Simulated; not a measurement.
InN (zinc blende, F-43m) at seven volumes, plane-wave PAW HSE06, scaled uniformly. One row is withheld.

| V (Å³/atom) | P (GPa) | gap on the k-mesh (eV) |
|---|---|---|
| 14.080 | ? | ? |
| 14.544 | 10.23 | 0.73 |
| 15.009 | 4.69 | 0.62 |
| 15.473 | -0.01 | 0.51 |
| 15.937 | -3.99 | 0.39 |
| 16.401 | -7.36 | 0.28 |
| 16.865 | -10.20 | 0.17 |

### Question
Fit the shown pressures and predict the withheld one.

### Answer
P = (3/2)B₀(x^(7/2) − x^(5/2))[1 + (3/4)(B′ − 4)(x − 1)] with x = (V₀/V)^(2/3). Least squares on the six rows gives V₀ = 15.472 Å³/atom, B₀ = 144 GPa, B′ = 4.53. At V = 14.080, x = 1.0649 and P = 16.82 GPa. The run itself gave 16.78 GPa.

### Question
Do the same for the gap.

### Answer
A parabola in y = ln(V/V₀) gives E_g = 0.51 + (-3.8)y + (-2)y² eV; at y = -0.0943 that is 0.84 eV. The run gave 0.84 eV.

The HSE06 relaxation kept the symmetry of its start. Spin–orbit coupling is left out wherever it is not named.

Potentials: the later of the program's two PAW sets.
